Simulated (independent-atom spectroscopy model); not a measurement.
**X-ray reflectivity of ZrO₂ / InP**

Model calculation of the specular X-ray reflectivity by Parratt recursion with Névot-Croce roughness and Henke factors; no beam divergence or background; θ is the grazing angle of incidence, not 2θ. Photon energy 17479.3 eV; layers from the top.

```
layer  density (g/cm³)  thickness (nm)  roughness of its top (nm)
 ZrO₂             5.65            1.75                       0.58
  InP             4.81       substrate                       0.58
```

| θ (°) | log₁₀ R |
| --- | --- |
| 0.1 | -0.02 |
| 0.15 | -0.75 |
| 0.2 | -1.58 |
| 0.25 | -2.07 |
| 0.3 | -2.44 |
| 0.35 | -2.74 |
| 0.4 | -3.02 |
| 0.45 | -3.27 |
| 0.5 | -3.52 |
| 0.55 | -3.75 |
| 0.6 | -3.99 |
| 0.65 | -4.22 |
| 0.7 | -4.46 |
| 0.75 | -4.71 |
| 0.8 | -4.96 |
| 0.85 | -5.21 |
| 0.9 | -5.46 |
| 0.95 | -5.72 |
| 1 | -5.98 |
| 1.05 | -6.24 |
| 1.1 | -6.49 |
| 1.15 | -6.73 |
| 1.2 | -6.97 |
| 1.25 | -7.19 |
| 1.3 | -7.42 |
| 1.35 | -7.64 |
| 1.4 | -7.86 |
| 1.45 | -8.08 |
| 1.5 | -8.32 |
| 1.55 | -8.56 |
| 1.6 | -8.81 |

The reflectivity stays below one half from 0.15° on. Away from its ends the grid shows no minima deeper than 0.02 in log₁₀ R, and log₁₀ R is -8.8 at 1.6°.
